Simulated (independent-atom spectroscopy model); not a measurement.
X-ray reflectivity of PbS / SiC

Model calculation of the specular X-ray reflectivity by Parratt recursion with Névot-Croce roughness and Henke factors; no beam divergence or background; θ is the grazing angle of incidence, not 2θ. Photon energy 10000 eV; layers from the top.

```
layer  density (g/cm³)  thickness (nm)  roughness of its top (nm)
  PbS              7.4            9.17                       0.62
  SiC             3.21       substrate                       0.95
```

(θ (°), log₁₀ R): (0.100, -0.02), (0.150, -0.04), (0.200, -0.07), (0.250, -0.27), (0.300, -0.54), (0.350, -0.94), (0.400, -1.49), (0.450, -2.18), (0.500, -2.52), (0.550, -2.40), (0.600, -2.39), (0.650, -2.52), (0.700, -2.78), (0.750, -3.13), (0.800, -3.50), (0.850, -3.66), (0.900, -3.63), (0.950, -3.63), (1.000, -3.71), (1.050, -3.89), (1.100, -4.13), (1.150, -4.38), (1.200, -4.57), (1.250, -4.64), (1.300, -4.69), (1.350, -4.77), (1.400, -4.90), (1.450, -5.07), (1.500, -5.27), (1.550, -5.44), (1.600, -5.58), (1.650, -5.68), (1.700, -5.79), (1.750, -5.92), (1.800, -6.06), (1.850, -6.23), (1.900, -6.39), (1.950, -6.54), (2.000, -6.68), (2.050, -6.82), (2.100, -6.96), (2.150, -7.11), (2.200, -7.27), (2.250, -7.43), (2.300, -7.59), (2.350, -7.75), (2.400, -7.91), (2.450, -8.07), (2.500, -8.23), (2.550, -8.40)

The reflectivity stays below one half from 0.3° on. Away from its ends the grid shows 2 minima deeper than 0.02 in log₁₀ R, and log₁₀ R is -8.4 at 2.55°.
